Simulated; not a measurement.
**TiZn3: stiffness from a series of strains**

```
CELL_PARAMETERS angstrom
3.93220 0.00000 0.00000
0.00000 3.93220 0.00000
0.00000 0.00000 3.93220
ATOMIC_POSITIONS crystal
Ti 0.00000 0.00000 0.00000
Zn 0.00000 0.50000 0.50000
Zn 0.50000 0.00000 0.50000
Zn 0.50000 0.50000 0.00000
```

Atoms are numbered in the order listed.

The geometry is COD entry 1527931, unchecked; take it as a test cell.

Theory: DFT, LDA, all-electron LAPW, scalar-relativistic.

Numerical set-up: a Γ-centred 9×9×9 k mesh, Fermi–Dirac smearing of 0.05 eV, basis error target 1 meV/atom, no spin polarisation.

The strain is applied along the Cartesian axes of the cell as listed (the other components stay zero). Fractional coordinates are held (clamped ions).

σ is the change of stress from the unstrained cell, whose pressure is -9.90 GPa (positive in compression); in σ tension is positive, so slopes are stress–strain coefficients at that pressure. In a metal the k mesh adds noise.

Only quantities that a quadratic follows smoothly over the whole series are listed; rougher ones are left out.

| εxx = εyy | σzz (GPa) | σxx (GPa) |
| --- | --- | --- |
| -0.0200 | -3.20 | -3.67 |
| 0.0000 | 0.00 | 0.00 |
| 0.0100 | 1.37 | 1.52 |
| 0.0200 | 2.55 | 2.88 |

Fit the series and read off the stiffness at zero strain.

Least-squares fits y = p0 + p1 x + p2 x² to the rows give σzz (GPa): p1 = 144, p2 = -830; σxx (GPa): p1 = 164, p2 = -970. So 2 C12 = 144 GPa and C11 + C12 = 164 GPa.

One run, at εxx = εyy = -0.0100, is withheld. Predict its row.

The fits give -1.51, -1.74; the run gave -1.52, -1.72.

Timing: 5 timed runs behind this (inputs of 4 atoms) took 55 to 62 s of wall time each (median 61 s), on one thread of Arm Neoverse V1 or Arm Neoverse V2. Launch command: `dft run input.yaml --threads 1 --pin off --max-ram 4096MiB --backend cpu --events-out ev --progress --plain --runs-dir out`. The hosts were shared, and the program was a development build.
